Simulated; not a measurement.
GaSb:
```
GaSb
1.0
    3.53649     0.00000     0.00000
    0.00000     3.53649     0.00000
    0.00000     0.00000     3.53649
Ga Sb
1 1
Direct
  0.00000   0.00000   0.00000
  0.50000   0.50000   0.50000
```

This is the PBEsol-relaxed structure.

Q: All from DFT-PBEsol with PAW potentials, unless another level is named. Estimate the electronic character.

A: metallic (no gap).

Q: What about the density of states at the Fermi level?

A: 0.53 states/eV per atom (mean over ±0.08 eV).

Q: Give the formation energy from the elements (no fitted shifts).

A: 0.11 eV/atom.

Space group Pm-3m (CsCl type). The cell is a constructed one: a structure type filled with these elements; neither database checked (COD, Materials Project) lists it. It is not the phase usual at ambient conditions (space group No. 216). The PBEsol relaxation kept the symmetry of its start. At this level the phase is mechanically unstable. The references are the lowest solids computed at this level, not always the standard phases. Scalar-relativistic: spin–orbit coupling is off unless named, which matters more the heavier the elements.

Potentials: the earlier of the program's two PAW sets. The files were generated under PBE; for other functionals the program regenerates the frozen cores, and for LDA and PBEsol the local potential too.
